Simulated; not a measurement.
Consider the following.

ZrSiO4:
```
CELL_PARAMETERS angstrom
     -3.33861     3.33861     3.01180
      3.33861    -3.33861     3.01180
      3.33861     3.33861    -3.01180
ATOMIC_POSITIONS crystal
  Zr 0.75000 0.25000 0.50000
  Zr 0.00000 0.00000 0.00000
  Si 0.25000 0.75000 0.50000
  Si 0.50000 0.50000 0.00000
  O  0.13590 0.31967 0.81623
  O  0.06967 0.75344 0.68377
  O  0.50344 0.31967 0.18377
  O  0.06967 0.38590 0.31623
  O  0.61410 0.93033 0.68377
  O  0.68033 0.86410 0.18377
  O  0.24656 0.93033 0.31623
  O  0.68033 0.49656 0.81623
```

This is the PBE-relaxed structure. x, y and z are the axes in which the lattice vectors are written.

Question: All from plane-wave PAW PBE, unless another level is named. Estimate the Debye temperature from the elastic constants.

Answer: 687 K.

Question: What about the highest zone-centre frequency (without LO–TO term)?

Answer: 28.97 THz.

Question: Next, the elastic constants (relaxed ions, GPa)?

Answer: C11 = 370, C12 = 58.5, C13 = 143, C33 = 441, C44 = 99.7, C66 = 46.8.

Space group I4_1/amd. The cell was relaxed with PBE under the symmetry of its start. The run is not spin-polarised.

Potentials: the later of the program's two PAW sets.
